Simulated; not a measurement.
A one-shot G0W0 calculation of an ordered 4-atom cell of Mg₂TeS on the rocksalt lattice (P4/mmm) with the program, at the level G0W0@r2SCAN with 334 empty bands, a screening cutoff of 140 eV and a 4×4×2 mesh. Cell and atoms come from a relaxation with r2SCAN.

Input (YAML):
```yaml
crystal:
  lattice:
    - [3.9881277409, 0.0, 0.0]
    - [0.0, 3.9881277409, 0.0]
    - [0.0, 0.0, 5.5917658235]
  atoms:
    - { symbol: S, position: [0.0, 0.0, 0.0] }
    - { symbol: Mg, position: [0.0, 0.0, 0.5] }
    - { symbol: Te, position: [0.5, 0.5, 0.5] }
    - { symbol: Mg, position: [0.5, 0.5, 0.0] }
kpoints:
  mp_grid: { grid: [4, 4, 2] }
hamiltonian:
  xc: r2scan
scf:
  occupations: { method: fixed }
gw:
  n_empty_bands: 334
  ecut_chi: 140
  qp_bands: [v2, c2]
  qp_kpoints: band_edges
  screening: { model: contour_deformation }
```

Command: `dft run input.yaml --threads 2 --pin off --max-ram 3686MiB --backend cpu --events-out ev --progress --plain --runs-dir out`.

Q: It ran on 2 threads of Arm Neoverse V1 (shared host). About how long did it take, and what peak of host memory did it reach?

A: About 2.3 min, with a peak of 0.91 GiB.

Main lines of the log:
```
Functional definition: r2SCAN
Crystal: 4 atoms, lattice volume = 88.938 Å³
Basis set: ecut = 500 eV, 2277 PW (Γ)
Bands: 26, of which v1, the nominal top of the filled ones, is band 21 counted from 1 (20 counted from 0)
Symmetry: 16 space group operations
Space group: P4/mmm (ITA 123)
k-points: 12 of 32
preconditioner: auto → Resta (q_TF=auto, 2.408 Å⁻¹)  ε∞=3.4  [insulator: Δε(μ)=1.481 eV  ℏωp=15.7 eV]
Free energy (F): -11758.146604 eV
Fermi energy:    6.835060 eV
--- Per-component energies (eV) ---
  E_band       = -985.515264
  E_kinetic    = 440.596481
  E_local      = -4625.125530
  E_nonlocal   = -90.421680
  E_hartree    = 2023.854225
  E_xc         = -263.300107
  E_vxc        = -287.400699
  E_paw        = -5890.395531
  E_vpaw       = -487.131896
  E_vtau       = 16.256953
  E_ewald      = -3353.477096
  E_core_change = 0.122672
--- G₀W₀: contour deformation, 7 samples at zero and on the imaginary axis and 1 off it, 32 q-points, 334 empty bands' worth ---
    ik  band        ε_KS         Σx   Σc(E_QP)       V_xc       Z   E_QP_lin       E_QP  E_QP is
     0    20      6.8351   -17.0430     1.5225   -14.8376  0.7827     6.1467     6.1522  root
     0    21      6.8351   -17.0430     1.5225   -14.8376  0.7827     6.1467     6.1522  root
     0    22      8.6852    -6.6479    -3.4596   -10.1401  0.8070     8.7178     8.7178  root
     0    23     10.5327    -8.1039    -4.0322   -12.0865  0.8059    10.4831    10.4831  root
     1    20      5.9573   -15.8910     1.4841   -13.6326  0.7885     5.1754     5.1831  root
     1    21      5.9573   -15.8910     1.4841   -13.6326  0.7885     5.1754     5.1831  root
     1    22     10.8668    -7.2265    -3.9139   -11.2493  0.7988    10.9759    10.9757  root
     1    23     11.3568    -5.9528    -4.0644   -10.1086  0.7971    11.4483    11.4481  root
     2    20      6.0188   -16.6557     1.8127   -14.1272  0.7744     5.2961     5.3031  root
     2    21      6.7860   -16.8675     1.4834   -14.6962  0.7846     6.0926     6.0982  root
     2    22      9.8812    -6.5743    -3.6514   -10.2948  0.8032     9.9504     9.9503  root
     2    23     11.9018    -7.6058    -4.1173   -11.7492  0.7963    11.9279    11.9278  root
     4    20      5.9107   -17.3823     2.1805   -14.5313  0.7598     5.2334     5.2403  root
     4    21      6.5150   -16.0101     1.2920   -13.9833  0.7937     5.7740     5.7802  root
     4    22     11.4349    -6.5455    -3.9521   -10.6097  0.7970    11.5471    11.5469  root
     4    23     11.9279    -4.9603    -4.1194    -9.1337  0.7964    11.9819    11.9819  root
     5    20      6.3604   -16.7154     1.6151   -14.4038  0.7801     5.6580     5.6641  root
     5    21      6.5798   -16.1149     1.2860   -14.0932  0.7942     5.8379     5.8441  root
     5    22     10.5500    -5.8982    -3.7361    -9.6266  0.8076    10.5423    10.5423  root
     5    23     11.7657    -6.3221    -3.9830   -10.3419  0.8069    11.8025    11.8025  root
     7    20      6.1427   -16.8096     1.7807   -14.3411  0.7741     5.4486     5.4549  root
     7    21      6.1965   -16.8344     1.7644   -14.3813  0.7745     5.5015     5.5078  root
     7    22     11.6709    -5.4894    -4.0043    -9.5541  0.8005    11.7313    11.7312  root
     7    23     11.7268    -6.2316    -4.0469   -10.3806  0.7961    11.8290    11.8288  root
    10    20      5.1029   -16.4914     2.1396   -13.6035  0.7630     4.3450     4.3546  root
    10    21      5.1029   -16.4914     2.1396   -13.6035  0.7630     4.3450     4.3546  root
    10    22      8.3871    -6.9672    -3.3684   -10.3568  0.8066     8.4083     8.4083  root
    10    23      9.2699    -6.4688    -3.5897   -10.1081  0.8081     9.3195     9.3195  root
    11    20      4.2507   -15.0072     1.8690   -12.3181  0.7723     3.4192     3.4307  root
    11    21      4.3424   -15.9749     2.4329   -12.8054  0.7470     3.5940     3.6058  root
    11    22     10.5650    -8.5467    -3.6743   -12.3755  0.7899    10.7198    10.7195  root
    11    23     12.4022    -7.1455    -4.1595   -11.4604  0.7908    12.5580    12.5576  root
```

The points are ik 0 = (0, 0, 0) (Γ), ik 1 = (0, 0, -1/2), ik 2 = (0, 1/4, 0), ik 4 = (0, -1/2, 0), ik 5 = (0, -1/2, -1/2), ik 7 = (1/4, 1/4, -1/2), ik 10 = (-1/2, -1/2, 0), ik 11 = (-1/2, -1/2, -1/2); band 21 is the last filled one.

Over the mesh points the r2SCAN gap of 1.55 eV becomes a quasiparticle gap of 2.26 eV (Γ to k = (-1/2, -1/2, 0)), a change of +0.71 eV. Renormalisation factors Z lie between 0.75 and 0.81. The G0W0 figures hold for the stated bands, cutoff and mesh and aren't extrapolated.

Simulation only: spin-unpolarised, and no claim that this is the phase found in nature.

No spin-orbit coupling is included; it can move band edges with weight on the heavy atoms by tenths of an eV.
